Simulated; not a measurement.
A: Sc(AlC)₃ (space group P6_3/mmc), a = b = 3.3429 Å, c = 16.6356 Å, α = β = 90.00°, γ = 120.00°
B: WO$_{2}$ (rutile), a = b = 4.955 Å, c = 2.671 Å, α = β = γ = 90.00°
C: Zr3N4 (space group R-3m), a = 3.417 Å, b = 3.417 Å, c = 25.006 Å, α = 90.00°, β = 90.00°, γ = 120.00°

Scan: energy against volume (even scaling of the relaxed cell, symmetry kept). All come from one method, each on a k mesh of its own. All were relaxed with their symmetry unable to fall. Sc(AlC)3 is run without spin polarisation. Spin-orbit coupling is left out. The relaxation of Sc(AlC)3 began in P6_3mc and ended in this group. The relaxation of WO2 began in P2_1/c and ended in this group. This is one of several known forms of WO2; the measured ambient cells at hand have space group No. 14. This structure of Zr3N4 comes from the Materials Project and wasn't matched to a measured cell, so whether it has been observed is unchecked; the measured ambient cells at hand have space group No. 220. WO2 is run without spin polarisation and with no Hubbard U. Zr3N4 is run without spin polarisation.

Task: Put the candidates in order of bulk modulus at fixed cell shape (fitted), lowest first, for PBEsol (plane waves to 420 eV, PAW, scalar-relativistic).

Result: A (175 GPa), C (221 GPa), B (313 GPa)

(A scan under strain: stresses follow from slopes of the energy per volume, elastic moduli from its curvatures.)
